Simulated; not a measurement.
ZrGeS, vacancy hop by nudged elastic band

The command:

```bash
dft run input.yaml --threads 4 --pin off --max-ram 8192MiB --backend cpu --events-out ev --progress --plain --runs-dir out
```

Input:

```yaml
crystal:
  lattice:
    - [7.332316, 0.0, 0.0]
    - [0.0, 7.332316, 0.0]
    - [0.0, 0.0, 8.12445]
  atoms:
    - { symbol: Ge, position: [-0.00426072, 0.00095875, -0.00289197] }
    - { symbol: Ge, position: [0.25194788, 0.25131927, 0.00055266] }
    - { symbol: Zr, position: [-0.00020783, 0.2424071, 0.27668585] }
    - { symbol: Zr, position: [0.24970577, -0.00107805, 0.72788804] }
    - { symbol: S, position: [-0.00019903, 0.25254974, 0.62111321] }
    - { symbol: S, position: [0.2498322, 0.00269726, 0.37975463] }
    - { symbol: Ge, position: [0.00447944, 0.49940871, 0.00081666] }
    - { symbol: Ge, position: [0.25187591, 0.75200956, -0.00335908] }
    - { symbol: Zr, position: [-0.00221587, 0.7502239, 0.27322544] }
    - { symbol: S, position: [0.00248648, 0.75451522, 0.62225168] }
    - { symbol: S, position: [0.25059363, 0.49431246, 0.38423287] }
    - { symbol: Ge, position: [0.5032049, 0.0002842, 0.00563563] }
    - { symbol: Ge, position: [0.74951831, 0.25048797, 0.00126715] }
    - { symbol: Zr, position: [0.49598977, 0.24724775, 0.27533079] }
    - { symbol: Zr, position: [0.74666381, -0.00348196, 0.72500544] }
    - { symbol: S, position: [0.49835542, 0.25094373, 0.61899292] }
    - { symbol: S, position: [0.75364405, 0.00137332, 0.3794624] }
    - { symbol: Ge, position: [0.49545453, 0.50337917, 0.0052129] }
    - { symbol: Ge, position: [0.7478339, 0.74887852, -0.00209897] }
    - { symbol: Zr, position: [0.5035756, 0.7526222, 0.27905668] }
    - { symbol: Zr, position: [0.75566388, 0.49757194, 0.72337813] }
    - { symbol: S, position: [0.49777411, 0.74946224, 0.62643555] }
    - { symbol: S, position: [0.75082856, 0.50159245, 0.37758684] }
kpoints:
  mp_grid: { grid: [2, 2, 2] }
magnetization:
  spin_polarized: false
scf:
  occupations: { method: gaussian, width: 0.1 }
hamiltonian:
  pseudopotentials: { kind: paw }
  xc: pbe
basis:
  ecutwfc: 420
neb:
  images: 3
  relax_end_points: true
  climbing: true
  f_tol: 0.1
  max_iterations: 40
  order_check: false
  final_atoms:
    - { symbol: Ge, position: [-0.00426072, 0.00095875, -0.00289197] }
    - { symbol: Ge, position: [0.25194788, 0.25131927, 0.00055266] }
    - { symbol: Zr, position: [-0.00020783, 0.2424071, 0.27668585] }
    - { symbol: Zr, position: [0.24970577, -0.00107805, 0.72788804] }
    - { symbol: S, position: [-0.00019903, 0.25254974, 0.62111321] }
    - { symbol: S, position: [0.2498322, 0.00269726, 0.37975463] }
    - { symbol: Ge, position: [0.00447944, 0.49940871, 0.00081666] }
    - { symbol: Ge, position: [0.25187591, 0.75200956, -0.00335908] }
    - { symbol: Zr, position: [-0.00221587, 0.7502239, 0.27322544] }
    - { symbol: S, position: [0.00248648, 0.75451522, 0.62225168] }
    - { symbol: S, position: [0.25059363, 0.49431246, 0.38423287] }
    - { symbol: Ge, position: [0.5032049, 0.0002842, 0.00563563] }
    - { symbol: Ge, position: [0.74951831, 0.25048797, 0.00126715] }
    - { symbol: Zr, position: [0.49598977, 0.24724775, 0.27533079] }
    - { symbol: Zr, position: [0.74666381, -0.00348196, 0.72500544] }
    - { symbol: S, position: [0.49835542, 0.25094373, 0.61899292] }
    - { symbol: S, position: [0.75364405, 0.00137332, 0.3794624] }
    - { symbol: Ge, position: [0.49545453, 0.50337917, 0.0052129] }
    - { symbol: Ge, position: [0.7478339, 0.74887852, -0.00209897] }
    - { symbol: Zr, position: [0.5035756, 0.7526222, 0.27905668] }
    - { symbol: Zr, position: [1.25314014, 0.50184239, 0.72205544] }
    - { symbol: S, position: [0.49777411, 0.74946224, 0.62643555] }
    - { symbol: S, position: [0.75082856, 0.50159245, 0.37758684] }
```

Origin of the cell: a database entry, scaled a little.

The cell is 2×2×1 cells of ZrGeS with one Zr taken out; atom 21 (Zr) hops into the empty site, 3.65 Å away before the end points are relaxed. All atoms were shaken by about 0.02 Å first.

Output (shortened):

```
Warning: neb: disabling space-group detection — the band's intermediate images generally break the endpoint symmetry, so no spatial operation reduces the k-mesh or symmetrises the density, ex […]
Pseudopotentials: kind: paw
Pseudopotential: Ge, paw, valence charge 14, recommended cutoff 420 eV (normal), Ge.paw
Pseudopotential: Zr, paw, valence charge 12, recommended cutoff 420 eV (normal), Zr.paw
Pseudopotential: S, paw, valence charge 6, recommended cutoff 420 eV (normal), S.paw
Functional definition: PBE
  exchange = pbe_x(kappa = kappa, mu = beta*pi^2/3)
  correlation = pbe_c(beta = beta)
parallel-image band execution: 3 concurrent image workers
NEB image 0
Crystal: 23 atoms, lattice volume = 436.794 Å³
Basis set: ecut = 420 eV, 8539 PW (Γ), exchange–correlation on 100×100×120 points (8 copies of the dense FFT grid, shifted against one another)
[… 9 lines left out …]
Initial density: superposition of atomic densities (neutral atoms: chi_scale 0, normalization atom), corrected by the library's trained network
Functional: x = pbe(κ = 0.804, μ = 0.219515), c = pbe(β = 0.066725)
SCF iter   1: F=—  HF=-70886.482336 eV  Δρ=5.50e-3  dr2=6.16e-1  defer=1
SCF iter   2: F=—  HF=-70886.441352 eV  Δρ=3.52e-3  dr2=2.13e-1  defer=138
SCF iter   3: F=—  HF=-70886.406841 eV  Δρ=1.24e-3  dr2=2.59e-2  defer=138
[… 2 lines left out …]
SCF iter   6: F=—  HF=-70886.402672 eV  Δρ=3.96e-5  dr2=1.08e-5  defer=138
SCF iter   7: F=—  HF=-70886.401921 eV  Δρ=1.19e-5  dr2=6.67e-7  defer=121
SCF iter   8: F=-70886.401921 eV  HF=-70886.401921 eV  Δρ=3.63e-6  dr2=8.01e-8
NEB iter   1: max|band force component| = 9.544e0 eV/Å  barrier→ = 7.3387 eV  barrier← = 7.3388 eV  Δτ_max = 0.2000 Å  (55 SCF iters)
NEB iter   2: max|band force component| = 5.216e0 eV/Å  barrier→ = 4.9702 eV  barrier← = 4.9702 eV  Δτ_max = 0.1489 Å  (30 SCF iters)
NEB iter   3: max|band force component| = 2.840e0 eV/Å  barrier→ = 3.4647 eV  barrier← = 3.4648 eV  Δτ_max = 0.1105 Å  (28 SCF iters)
NEB iter   4: max|band force component| = 1.299e0 eV/Å  barrier→ = 3.0525 eV  barrier← = 3.0526 eV  Δτ_max = 0.0830 Å  (26 SCF iters)
NEB iter   5: max|band force component| = 5.247e-1 eV/Å  barrier→ = 2.9471 eV  barrier← = 2.9471 eV  Δτ_max = 0.0353 Å  (24 SCF iters)
NEB iter   6: max|band force component| = 2.016e-1 eV/Å  barrier→ = 2.9259 eV  barrier← = 2.9260 eV  CI = image 2  Δτ_max = 0.0085 Å  (24 SCF iters)
NEB iter   7: max|band force component| = 6.900e-2 eV/Å  barrier→ = 2.9229 eV  barrier← = 2.9229 eV  CI = image 2  Δτ_max = 0.0000 Å  (19 SCF iters)
--- NEB band (5 images, 7 band iterations, 206 SCF iterations, 53 more in tests of the images' electronic states and relaxations of end points) ---
  forward barrier  = 2.922876 eV
  backward barrier = 2.922941 eV
  lagrangian_above_aufbau_ev (what the smearing adds, to first order; not taken off the barriers): saddle image -0.013678 eV, end points -0.014837 and -0.014622 eV
  climbing image's point = of an order that was not read
  energies are F+E_penalty+E_count in eV, relative to image 0
  image     s (Å)  Δ vs image 0  max|band force component| (eV/Å)
      0    0.0000      0.000000                                 —
      1    1.0195      1.687403                          2.246e-2
  *   2    2.0392      2.922876                          6.900e-2
      3    3.0589      1.687670                          2.236e-2
      4    4.0783     -0.000065                                 —
```

The converged band:

```tsv
image	path over all atoms (Å)	ΔF (eV)	Zr x	y	z (Å)
0	0.00	0.000	5.50	3.66	5.84
1	1.02	1.687	6.35	3.67	5.75
2	2.04	2.923	7.33	3.67	5.75
3	3.06	1.688	8.31	3.67	5.75
4	4.08	0.000	9.16	3.67	5.84
```

Highest image (2), forces in eV/Å:

```xyz
23
Lattice="7.332 0.000 0.000 0.000 7.332 0.000 0.000 0.000 8.124" Properties=species:S:1:pos:R:3:forces:R:3 pbc="T T T" image=2
Ge    0.000    0.001    0.005    0.000    0.000   -0.016
Ge    1.827    1.892   -0.118    0.007    0.004    0.004
Zr    0.000    1.790    2.261    0.000   -0.007    0.026
Zr    1.953    0.001    5.783   -0.001    0.000    0.008
S     0.000    1.454    4.868    0.000    0.037    0.007
S     1.869    0.001    2.996    0.001    0.000   -0.005
Ge    0.000    3.667    0.281    0.000    0.000    0.013
Ge    1.827    5.441   -0.118    0.007   -0.004    0.004
Zr    0.000    5.544    2.261    0.000    0.007    0.026
S     0.000    5.880    4.868    0.000   -0.037    0.006
S     1.734    3.667    3.260   -0.001    0.000   -0.001
Ge    3.667    0.001    0.073    0.000    0.000   -0.001
Ge    5.506    1.892   -0.118   -0.007    0.004    0.004
Zr    3.667    1.840    2.414    0.000    0.005   -0.025
Zr    5.380    0.001    5.783    0.001    0.000    0.008
S     3.667    1.762    5.063    0.000   -0.001    0.013
S     5.464    0.001    2.996   -0.001    0.000   -0.005
Ge    3.667    3.667    0.343    0.000    0.000    0.011
Ge    5.506    5.442   -0.118   -0.007   -0.004    0.004
Zr    3.667    5.494    2.414    0.000   -0.005   -0.025
Zr    7.333    3.667    5.746    0.000   -0.001   -0.069
S     3.667    5.572    5.063    0.000    0.001    0.013
S     5.599    3.667    3.260    0.001    0.000    0.000
```

Barrier of this path: 2.92 eV forwards, 2.92 eV backwards, after 7 band iterations.

Caveats: no moments, though an odd count or open d shells may carry them; the k mesh is coarse if the cell is a metal; a small cell with a neutral vacancy and no spin, whose shape can make like sites unlike; the cell is held at a rescaled volume, and strain moves barriers; the hop was drawn among near neighbours and need not be the easiest path; few images and a loose tolerance, and neither the top nor the ends were tested for their order.

It ran for 110 s on 4 threads of AMD EPYC 9R45 96-Core Processor (Zen 5), with other jobs on the host, peak memory 2.8 GiB, from the program's own first density.
